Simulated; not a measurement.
An unnamed-code run. Input:

Unnamed-code input:
```yaml
crystal:
  lattice:
    - [3.8406636898, 0.0, 0.0]
    - [-1.9203318449, 3.3261123228, 0.0]
    - [0.0, 0.0, 12.6215124277]
  atoms:
    - { symbol: Si, position: [0.6666666667, 0.3333333333, 0.6559160169] }
    - { symbol: Si, position: [0.6666666667, 0.3333333333, 0.8440839831] }
    - { symbol: Si, position: [0.0, 0.0, 0.906786516] }
    - { symbol: Si, position: [0.0, 0.0, 0.0932134841] }
    - { symbol: Si, position: [0.3333333333, 0.6666666667, 0.1559160169] }
    - { symbol: Si, position: [0.3333333333, 0.6666666667, 0.3440839831] }
    - { symbol: Si, position: [0.0, 0.0, 0.4067865159] }
    - { symbol: Si, position: [0.0, 0.0, 0.593213484] }
kpoints:
  mp_grid: { grid: [8, 8, 3] }
  band_path:
    path:
      - [[0.0, 0.0, 0.0], [0.5, 0.0, 0.0], [0.3333333333, 0.3333333333, 0.0], [0.0, 0.0, 0.0], [0.0, 0.0, 0.5], [0.5, 0.0, 0.5], [0.3333333333, 0.3333333333, 0.5], [0.0, 0.0, 0.5]]  # Γ-M-K-Γ-A-L-H-A
      - [[0.5, 0.0, 0.5], [0.5, 0.0, 0.0]]  # L-M
      - [[0.3333333333, 0.3333333333, 0.5], [0.3333333333, 0.3333333333, 0.0]]  # H-K
      - [VBM, CBM]
    npoints: 12
hamiltonian:
  xc: r2scan
  pseudopotentials: { kind: paw }
scf:
  n_extra_bands: 16
  convergence: { dr2_threshold: 0.0000000001 }
  occupations: { method: fixed }
checkpoint: { write: static.run }
output:
  forces: true
  stress: true
  eigenvalues: true
  cutoff_correction: 700 eV
  dos:
    e_range: [-15.0, 12.0]
    de: 0.05
    nscf_kmesh: { grid: [13, 13, 4] }
    projected: { site_lists: { cell: [Si] } }
```

Output (shortened):

```
Pseudopotentials: kind: paw
Pseudopotential: Si, paw, valence charge 4
Functional definition: r2SCAN
Crystal: 8 atoms, lattice volume = 161.233 Å³
Basis set: ecut = 500 eV, 4037 PW (Γ), exchange–correlation on 120×120×384 points (64 copies of the dense FFT grid, shifted against one another)
Bands: 32, of which v1, the nominal top of the filled ones, is band 16 counted from 1 (15 counted from 0)
Symmetry: 24 space group operations
Space group: P63/mmc (ITA 194), of the structure as read, at distance tolerance 5.4e-5 Å
k-points: 20 of 192
PAW frozen core: Si, regenerated for the run's functional
Initial wavefunctions: pseudopotential atomic-orbital guess
Eigensolver: davidson
Functional: x = r2scan, c = r2scan; τ floored in thin density (d = 2e-4 eV/Å³)
SCF iter   1: F=—  HF=-5112.429967 eV  |F-HF|=—  |Δ(HF+E_count)|=         —  Δρ=3.39e-3  dr2=1.59e-2  dr2_τ=4.87e-2  ethr=1.77e-3  ⟨swp⟩=4.7  Hψ=2648  notcnv=0  defer=272
all-band conjugate gradients solve this SCF's bands
preconditioner: auto → Resta (q_TF=auto, 2.084 Å⁻¹)
SCF iter   2: F=—  HF=-5112.492129 eV  |F-HF|=—  |Δ(HF+E_count)|=   6.22e-2  Δρ=2.25e-3  dr2=6.33e-3  dr2_τ=2.39e-5  ethr=4.97e-5  ⟨swp⟩=2.0  Hψ=1163  notcnv=0  defer=277
SCF iter   3: F=—  HF=-5112.490991 eV  |F-HF|=—  |Δ(HF+E_count)|=   1.14e-3  Δρ=2.43e-4  dr2=9.20e-5  dr2_τ=6.27e-6  ethr=1.98e-5  ⟨swp⟩=3.0  Hψ=816  notcnv=0  defer=280
SCF iter   4: F=—  HF=-5112.491055 eV  |F-HF|=—  |Δ(HF+E_count)|=   6.42e-5  Δρ=6.04e-5  dr2=3.31e-6  dr2_τ=1.18e-7  ethr=2.88e-7  ⟨swp⟩=2.6  Hψ=764  notcnv=0  defer=267
SCF iter   5: F=—  HF=-5112.491001 eV  |F-HF|=—  |Δ(HF+E_count)|=   5.45e-5  Δρ=1.24e-5  dr2=4.17e-7  dr2_τ=4.56e-9  ethr=1.04e-8  ⟨swp⟩=2.0  Hψ=771  notcnv=0  defer=195
SCF iter   6: F=—  HF=-5112.491001 eV  |F-HF|=—  |Δ(HF+E_count)|=   6.57e-8  Δρ=3.27e-6  dr2=2.36e-8  dr2_τ=1.92e-10  ethr=1.30e-9  ⟨swp⟩=2.7  Hψ=779  notcnv=0  defer=195
SCF iter   7: F=—  HF=-5112.491001 eV  |F-HF|=—  |Δ(HF+E_count)|=   1.29e-8  Δρ=4.18e-7  dr2=3.17e-10  dr2_τ=8.83e-12  ethr=7.38e-11  ⟨swp⟩=2.7  Hψ=810  notcnv=0  defer=195
SCF iter   8: F=-5112.491001 eV  HF=-5112.491001 eV  |F-HF|=6.37e-12  |Δ(HF+E_count)|=  2.58e-10  Δρ=7.52e-8  dr2=6.11e-12  dr2_τ=8.17e-14  ethr=1.00e-12  ⟨swp⟩=15.9  Hψ=4990  notcnv=0
SCF 1 converged in 8 iterations: F = -5112.491001 eV  dr2 = 6.11e-12
NSCF: frozen V_eff on 28 k-points
NSCF: frozen V_eff on 28 k-points
NSCF: frozen V_eff on 28 k-points
NSCF: frozen V_eff on 10 k-points
NSCF: frozen V_eff on 8 k-points
NSCF: frozen V_eff on 6 k-points
NSCF: frozen V_eff on 12 k-points
NSCF: frozen V_eff on 12 k-points
NSCF: frozen V_eff on 9 k-points
NSCF: frozen V_eff on 3 k-points
NSCF: frozen V_eff on 9 k-points
NSCF: frozen V_eff on 3 k-points
NSCF: frozen V_eff on 124 k-points
NSCF: frozen V_eff on 63 k-points
SCF converged after 8 iterations
Free energy (F): -5112.491001 eV
Harris-Foulkes:  -5112.491001 eV  (|F-HF|=6.37e-12)
Internal energy: -5112.491001 eV  (E = F + TS)
E sigma→0 (E₀):  -5112.491001 eV
Estimated correction to a cutoff of 700 eV: -0.005827 eV
Fermi energy:    6.205855 eV
--- Per-component energies (eV) ---
  E_band       = 25.825274
  E_kinetic    = 323.287205
  E_local      = -216.019559  (includes V_loc(G=0)·N_el)
  E_nonlocal   = 199.942539
  E_hartree    = 60.479189
  E_xc         = -412.049593
  E_vxc        = -397.961849  (∫ρ·V_xc dr)
  E_paw        = -4156.062071  (= ΣΔE_a)
  E_vpaw       = -19.953600  (= ΣTr[D̂ρ^β])
  E_aug_tail   = 0.000034  (compensation charges beyond the density's cutoff)
  E_vtau       = 15.572117  (kinetic-family band-sum trace: ∫τ·v_τ [+ j·A + Jᵃ·Aᵃ] dr)
  E_ewald      = -911.457280
  E_core_change = -0.611464  (= ΣΔE_core)
  E_smearing   =  0.000000  (= −TS)
  E_closure    = 0.000000  (closes the sum)
  Σ components = -5112.491001   (vs F -5112.491001, Δ=0.00e0)
  [band-id]    e_kinetic+e_local+e_nonlocal+2·e_hartree+e_vxc+e_vpaw+e_augmentation_tail+e_vtau = 25.825264   (vs E_band 25.825274, Δ=-1.05e-5)
--- Forces (eV/Å), atoms counted from 1 ---
  atom   1  Si     0.00000000     0.00000000    -0.00009033
  atom   2  Si     0.00000000     0.00000000     0.00009033
  atom   3  Si     0.00000000     0.00000000    -0.00055546
  atom   4  Si     0.00000000     0.00000000     0.00055546
  atom   5  Si     0.00000000     0.00000000    -0.00009033
  atom   6  Si     0.00000000     0.00000000     0.00009033
  atom   7  Si     0.00000000     0.00000000    -0.00055546
  atom   8  Si     0.00000000     0.00000000     0.00055546
  max |Σ_I F_I| component: 3.33e-16 eV/Å
--- Stress (GPa, compression-positive) ---
       -0.001646       0.000000       0.000000
        0.000000      -0.001646       0.000000
        0.000000       0.000000       0.000301
  P = ⅓ Tr σ = -0.0010 GPa (-0.010 kbar)
  The stress holds the Pulay correction. Without it, at fixed plane waves, as pw.x and ABINIT print it: P = -0.0088 GPa
  The stress includes an estimate of the error left by incomplete SCF convergence (largest component 0.0000 GPa).
--- Band table (eV; the first three rows and the last of 20) ---
  k-point 0: bands = ["-6.4128", "-5.5888", "-5.5716", "-3.9968", "-1.1655", "1.9723", "2.0050", "4.7729", "4.7729", "5.2545", "5.2545", "5.4021", "5.4021", "6.0345", "6.2059", "6.2059", "7.8074", "8.2665", "8.6584", "8.6757", "8.6757", "8.8866", "9.2998", "9.2998", "10.0582", "10.0582", "10.1438", "10.2015", "10.2015", "13.0975", "13.0975", "13.5921"]
  k-point 1: bands = ["-6.3180", "-6.0366", "-4.9808", "-4.3394", "-0.6445", "0.5268", "3.5929", "4.8371", "4.8371", "5.0232", "5.0232", "5.1630", "5.7022", "5.7022", "6.0471", "6.0471", "7.8766", "8.0758", "8.8529", "8.8529", "8.8965", "9.0963", "9.1708", "9.1708", "10.0486", "10.0486", "10.1296", "10.1296", "10.6548", "12.0844", "13.3392", "13.3392"]
  k-point 2: bands = ["-6.2222", "-5.3997", "-5.3839", "-3.8035", "-1.0731", "1.9606", "1.9905", "3.4940", "4.1260", "4.2739", "4.3804", "4.9602", "5.0206", "5.0259", "5.7494", "5.9414", "8.2002", "8.5548", "8.9844", "9.1228", "9.1971", "9.6207", "9.6927", "9.7521", "10.0350", "10.4591", "10.4957", "11.0780", "11.3847", "11.4301", "12.6021", "12.7257"]
  k-point 19: bands = ["-3.4294", "-3.2708", "-2.8197", "-2.6579", "-1.2670", "-1.2389", "-0.7758", "-0.5878", "1.4852", "1.5635", "2.1494", "2.3775", "2.8494", "3.4360", "3.8716", "3.8840", "7.8301", "8.0445", "8.9048", "9.9323", "10.3620", "10.6520", "10.6709", "11.1853", "11.7398", "11.8028", "12.1933", "12.8594", "13.5826", "13.5837", "13.8731", "13.8769"]
  band table: 32 of 32 bands, residual norms ≤ 1.0e-3 eV
```

Cost: around 100 core-seconds (rough) on shared cores.

Space group P6_3/mmc. The start of the workflow was typed in or built on a structure type; the Crystallography Open Database copy checked does not list it. It is not the phase usual at ambient conditions (space group No. 227). Symmetry was held in the r²SCAN relaxation; whether a distortion lowers the energy is not shown.

Potentials: the later of the program's two PAW sets.

The unnamed code is a plane-wave DFT program.
